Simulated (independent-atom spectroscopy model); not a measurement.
## HfO₂: X-ray fluorescence

Material: HfO₂, density 9.68 g/cm³ (nominal value). Calculated with the Sherman equation for a thick sample under monochromatic light: primary fluorescence only, ideal detector. Only a fixed set of main lines is modelled (Kα, Kβ; from Sc Lℓ, Lη, Lα, Lβ1-4,6,15, Lγ1-3; from Gd Mα and Mβ, which are rough), and Siegbahn partners within 80 eV are merged at their weighted mean. Lines under 1 keV or 0.3 % are left out.

Input settings:

```yaml
task: "xrf"
elements: ["Hf", "O"]
counts: [1, 2]
density: 9.68   # g/cm^3
photon_energy: 17.479   # keV
incidence_angle: 45   # deg
take_off_angle: 45   # deg
```

Conditions: 17.479 keV photons, incidence 45°, take-off 45° from the surface.

```tsv
energy (keV)	assignment	relative intensity	depth (μm)
1.645	Hf Mα1,2	2.9	0.56
1.699	Hf Mβ	0.51	0.30
6.960	Hf Lℓ	3.7	2.8
7.893	Hf Lα1,2	100.0	3.4
8.139	Hf Lη	1.7	3.6
8.905	Hf Lβ4	12.9	4.1
9.023	Hf Lβ6	1.3	4.2
9.023	Hf Lβ1	77.7	4.2
9.163	Hf Lβ3	17.3	4.3
9.346	Hf Lβ2,15	22.5	4.4
10.516	Hf Lγ1	10.0	3.0
10.866	Hf Lγ2,3	4.5	2.5
```

The depth is the 1/e sampling depth of each line in this geometry.

No peak is listed for O: its lines are not excited, lie outside the range or fall under the cut.
